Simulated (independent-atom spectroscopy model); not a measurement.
**X-ray fluorescence of SrMoO₄**

Material: SrMoO₄, density 4.697 g/cm³ (from a cell in the Crystallography Open Database). Simulated primary fluorescence of a thick homogeneous sample (Sherman equation, xraylib cascade cross sections); no secondary enhancement or detector response. Only a fixed set of main lines is modelled (Kα, Kβ; from Sc Lℓ, Lη, Lα, Lβ1-4,6,15, Lγ1-3; from Gd Mα and Mβ, which are rough), and Siegbahn partners within 80 eV are merged at their weighted mean. Lines under 1 keV or 0.3 % are left out.

Conditions: 22.163 keV photons, incidence 45°, take-off 45° from the surface.

| energy (keV) | assignment | relative intensity | depth (μm) |
| --- | --- | --- | --- |
| 14.142 | Sr Kα1,2 | 100.0 | 24 |
| 15.832 | Sr Kβ1,3 | 17.4 | 26 |
| 16.085 | Sr Kβ2 | 2.3 | 26 |
| 17.374 | Mo Kα2 | 40.4 | 19 |
| 17.479 | Mo Kα1 | 77.6 | 19 |
| 19.601 | Mo Kβ1,3 | 22.7 | 21 |
| 19.965 | Mo Kβ2 | 3.5 | 22 |

The depth is the 1/e sampling depth of each line in this geometry.

No peak is listed for O: its lines are not excited, lie outside the range or fall under the cut.
